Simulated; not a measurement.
A starting guess for SrTe:

```yaml
crystal:
  lattice:
    - [0.00000, 3.23500, 3.23500]
    - [3.23500, 0.00000, 3.23500]
    - [3.23500, 3.23500, 0.00000]
  atoms:
    - { symbol: Sr, position: [0.00000, 0.00000, 0.00000] }
    - { symbol: Te, position: [0.50000, 0.50000, 0.50000] }
```

What pressure does the unnamed program at the PBE level (PAW) find here?

4.6 GPa.

Cell and atoms are relaxed under the start's symmetry. What changes?

The volume grows by 12.0 % and the energy changes by -53 meV/atom; space group Fm-3m. Structure at the end of this first relaxation, on a coarse k-mesh:
```yaml
crystal:
  lattice:
    - [0.00000, 3.35962, 3.35962]
    - [3.35962, 0.00000, 3.35962]
    - [3.35962, 3.35962, 0.00000]
  atoms:
    - { symbol: Sr, position: [0.00000, 0.00000, 0.00000] }
    - { symbol: Te, position: [0.50000, 0.50000, 0.50000] }
```

The PBE relaxation kept the symmetry of its start. Spin–orbit coupling is left out wherever it is not named.

Potentials: the later of the program's two PAW sets.
